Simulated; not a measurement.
Relaxation of a relaxed TiCo cell with one Co and one Ti atom exchanged in a cell of 4 atoms; 4 atoms in the cell, which starts as P4/nmm, origin choice 1 (No. 129), tP4; a = 2.9405 Å, b = 2.9405 Å, c = 5.8811 Å, α = 90.00°, β = 90.00°, γ = 90.00°. Computed with PBEsol (plane waves to 420 eV, PAW, scalar-relativistic). Γ-centred k-mesh 6×11×11 on the run's cell (coarser than for final values), Fermi–Dirac smearing 0.05 eV. This is the first round of the run. Spin-polarised start, with parallel moments on Co.

The optimiser's lines from the output (shortened; P is positive under compression):

```
relax step   1: F+E_penalty+E_count = -15134.00582245 eV  Δ(F+E_penalty+E_count) = +0.000e0 eV  max|allowed force component| = 2.613e0 eV/Å  Δτ_max = 0.0000 Å  P = +3.528 GPa  Ω = 50.852 Å³  (15 SCF iters, dr2 threshold 1.00e-7 eV, accepted)
relax step   2: F+E_penalty+E_count = -15134.39997015 eV  Δ(F+E_penalty+E_count) = -3.941e-1 eV  max|allowed force component| = 5.740e-1 eV/Å  Δτ_max = 0.1212 Å  P = +0.812 GPa  Ω = 51.720 Å³  (12 SCF iters, dr2 threshold 4.00e-7 eV, accepted)
relax step   3: F+E_penalty+E_count = -15134.42404586 eV  Δ(F+E_penalty+E_count) = -2.408e-2 eV  max|allowed force component| = 2.356e-1 eV/Å  Δτ_max = 0.0308 Å  P = +0.459 GPa  Ω = 51.917 Å³  (11 SCF iters, dr2 threshold 4.00e-7 eV, accepted)
relax step   4: F+E_penalty+E_count = -15134.43611669 eV  Δ(F+E_penalty+E_count) = -1.207e-2 eV  max|allowed force component| = 1.833e-1 eV/Å  Δτ_max = 0.0223 Å  P = -0.487 GPa  Ω = 52.171 Å³  (12 SCF iters, dr2 threshold 4.00e-7 eV, accepted)
relax step   5: F+E_penalty+E_count = -15134.44875950 eV  Δ(F+E_penalty+E_count) = -1.264e-2 eV  max|allowed force component| = 3.197e-2 eV/Å  Δτ_max = 0.0483 Å  P = +0.363 GPa  Ω = 51.924 Å³  (10 SCF iters, dr2 threshold 4.00e-7 eV, accepted)
relax step   6: F+E_penalty+E_count = -15134.44887289 eV  Δ(F+E_penalty+E_count) = -1.134e-4 eV  max|allowed force component| = 1.080e-2 eV/Å  Δτ_max = 0.0059 Å  P = -0.186 GPa  Ω = 52.096 Å³  (9 SCF iters, dr2 threshold 4.00e-7 eV, accepted)
relax step   7: F+E_penalty+E_count = -15134.44897191 eV  Δ(F+E_penalty+E_count) = -9.901e-5 eV  max|allowed force component| = 6.136e-4 eV/Å  Δτ_max = 0.0008 Å  P = +0.003 GPa  Ω = 52.033 Å³  (13 SCF iters, dr2 threshold 2.07e-7 eV, accepted)
relax step   8: F+E_penalty+E_count = -15134.44999567 eV  Δ(F+E_penalty+E_count) = -1.024e-3 eV  max|allowed force component| = 8.046e-4 eV/Å  Δτ_max = 0.0000 Å  P = +0.051 GPa  Ω = 52.033 Å³  stress off target by 7.33e-2 GPa  SCF on the basis re-selected at this cell (its energy is not comparable with the rows above)  (15 SCF iters)
relax step   9: F+E_penalty+E_count = -15134.44999480 eV  Δ(F+E_penalty+E_count) = +8.661e-7 eV  max|allowed force component| = 3.249e-4 eV/Å  Δτ_max = 0.0004 Å  P = +0.003 GPa  Ω = 52.049 Å³  (8 SCF iters, dr2 threshold 1.34e-8 eV, accepted)
relax step  10: F+E_penalty+E_count = -15134.45000096 eV  Δ(F+E_penalty+E_count) = -6.154e-6 eV  max|allowed force component| = 3.435e-4 eV/Å  Δτ_max = 0.0000 Å  P = +0.003 GPa  Ω = 52.049 Å³  stress off target by 4.95e-3 GPa  SCF on the basis re-selected at this cell (its energy is not comparable with the rows above)  (10 SCF iters)
```

From the first to the last row the energy changes by -0.11 eV/atom and the volume by +2.4 %. The last row is marked as not comparable with the walk above it, whose basis was carried along; it does compare with step 1, since both stand on a basis selected at the nominal cutoff for their own cell.

Later rounds, restarted from the end of this one on a renewed k-mesh, logged 3 more steps and released under 0.01 eV/atom more. The final structure after all rounds: P4/nmm, origin choice 1 (No. 129), tP4, AFLOW prototype AB_tP4_129_c_c (B11, as in TiCu); a = b = 3.004 Å, c = 5.770 Å, α = β = γ = 90.00°. Between re-selections the logged energies stand on a plane-wave basis carried along with the cell. Spin state reached: ferromagnetic (net 0.50 μB/atom), from parallel starting moments; other spin orders were not run from this start.

The run could not lose the symmetry of its start.

The runs began from a structure in Materials Project; this end point is another cell, not compared with measured phases.
